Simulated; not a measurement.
NiBi3 (Cu3Au type), relaxed with PBE (plane waves, PAW): a = b = c = 4.7324 Å, α = β = γ = 90.00°.

* **ΔH_f (eV/atom)**: 0.43
* **B₀ by P(V) fit (GPa)**: 60.1

**Question.** The same phase is relaxed and computed with PBEsol in the same code. What are the cell and these values now?

**Answer.** a = b = c = 4.6492 Å, α = β = γ = 90.00°.

ΔH_f (eV/atom): 0.43
B₀ by P(V) fit (GPa): 69.5

Constructed cells (a structure type filled with these elements, in neither database checked): NiBi3, Cu3Au type. Began spin-polarised and lost the moments: NiBi3, Cu3Au type with PBE; NiBi3, Cu3Au type with PBEsol. With both functionals the positive ΔH_f makes this phase unstable against decomposition into the elements. All cells were relaxed under the symmetry of their starts (and spin orders); stability against distortions was not tested throughout. Scalar-relativistic: spin–orbit coupling is off unless named, which matters more the heavier the elements.

Potentials: the earlier of the program's two PAW sets. The files were generated under PBE; for other functionals the program regenerates the frozen cores, and for LDA and PBEsol the local potential too.

The program is a plane-wave DFT code.

Formation energies count from the lowest solids of the elements computed at the same level, not from gases.
